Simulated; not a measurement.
W2CF2:
```
CELL_PARAMETERS angstrom
      2.93933     0.00000     0.00000
     -1.46966     2.54553     0.00000
      0.00000     0.00000    37.00000
ATOMIC_POSITIONS crystal
  F  0.00000 0.00000 0.42573
  W  0.66667 0.33333 0.46672
  C  0.00000 0.00000 0.50000
  W  0.33333 0.66667 0.53328
  F  0.00000 0.00000 0.57427
```
The layer is periodic in x and y and isolated along z.

Relaxed with r²SCAN+D4.

Question: Tabulate the total density of states from plane-wave PAW r²SCAN+D4.

Answer: States/eV per cell of 5 atoms, means over 0.25 eV bins, energy of the bin centre from the Fermi level.

```
E (eV)  total
------  -----
-7.85   10.47
-7.60    5.94
-7.35    4.06
-7.10    5.33
-6.85    6.52
-6.60    1.29
-6.35    3.51
-6.10    4.56
-5.85    2.38
-5.60    5.08
-5.35    0.34
-5.10    0.00
-4.85    0.00
-4.60    0.96
-4.35    1.14
-4.10    1.55
-3.85    1.23
-3.60    0.83
-3.35    0.68
-3.10    1.12
-2.85    0.35
-2.60    0.89
-2.35    0.86
-2.10    0.97
-1.85    1.76
-1.60    1.16
-1.35    0.96
-1.10    0.81
-0.85    2.55
-0.60    2.01
-0.35    1.95
-0.10    2.37
0.15     1.48
0.40     1.42
0.65     1.15
0.90     1.11
1.15     1.90
1.40     5.45
1.65     6.09
1.90     4.10
2.15     3.60
2.40     5.63
2.65     2.05
2.90     1.27
3.15     2.33
3.40     3.03
3.65     1.94
3.90     1.47
4.15     1.10
4.40     0.94
4.65     0.95
```

Space group P-3m1 (M2XT2 MXene (hcp sites)-type). The layer was typed in or built on a layer type; whether it exists free-standing was not checked. The r²SCAN+D4 relaxation kept the symmetry of its start; whether a distortion lowers the energy is not shown. The run is not spin-polarised. No Hubbard U is applied. Spin–orbit coupling is left out wherever it is not named.

Potentials: the later of the program's two PAW sets.
